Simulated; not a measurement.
```yaml
crystal:
  lattice:
    - [3.9499205987, 0.0, 0.0]
    - [-1.9749602993, 3.4207315814, 0.0]
    - [0.0, 0.0, 4.2538946426]
  atoms:
    - { symbol: Pa, position: [0.0, 0.0, 0.0], spin: 2.0 }
    - { symbol: Co, position: [0.6666666667, 0.3333333333, 0.5], spin: 1.5 }
    - { symbol: Si, position: [0.3333333333, 0.6666666667, 0.5] }
basis:
  ecutwfc: 420
  ecutrho_ratio: 4
kpoints:
  mp_grid: { grid: [6, 6, 4] }
hamiltonian:
  xc: pbesol
scf:
  occupations: { method: gaussian, width: 0.05 }
output:
  forces: true
  stress: true
  eigenvalues: true
  populations: true
magnetization:
  spin_polarized: true
```

Problem. What does this input ask for?

Solution. It asks for a single-point calculation of PaCoSi with PBEsol (scalar-relativistic), a cutoff of 420 eV (density cutoff 4 times that), a Γ-centred 6×6×4 mesh and Gaussian smearing of 0.05 eV, with collinear spin, starting moments 2.00, 1.50, 0.00 μB on the atoms in order. Forces, stress and eigenvalues are wanted, and also Löwdin populations.

Problem. How large is the problem?

Solution. 34 valence electrons, 1131 plane waves at Γ, 12 symmetry operations and 21 irreducible k-points; it took 16 SCF iterations in all.

It took of the order of 27 core-seconds on a shared host.

The cell came from substitution into a structure type; whether the compound takes it is for experiment to say.
